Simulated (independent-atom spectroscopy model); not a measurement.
Ga₃Fe₄Co₈Si: electron backscattering and penetration

Material: Ga₃Fe₄Co₈Si, density 8.591 g/cm³ (from a DFT-relaxed cell). Monte Carlo simulation with 6000 electron tracks, free-atom Dirac elastic cross sections and the Joy-Luo stopping power; no straggling, secondaries or channelling.

Input settings:

```yaml
task: "sem"
elements: ["Ga", "Fe", "Co", "Si"]
counts: [3, 4, 8, 1]
density: 8.591   # g/cm^3
beam_energy: [5, 25, 30]   # keV
tilt: 30   # deg
```

Beam tilt 30° from the normal.

```
beam (keV)  backscatter coefficient  mean exit energy / beam energy  depth holding 99 % of tracks (nm)  median deposition depth (nm)  radius holding 90 % of exits (nm)
         5                     0.34                            0.69                                110                            32                                 62
        25                     0.34                            0.70                               1500                           460                                920
        30                     0.33                            0.70                               2000                           630                               1300
```

Run: 1.8 s of CPU time on 1 thread of Intel(R) Xeon(R) Processor @ 2.60GHz (shared host), peak memory 0.87 GiB.
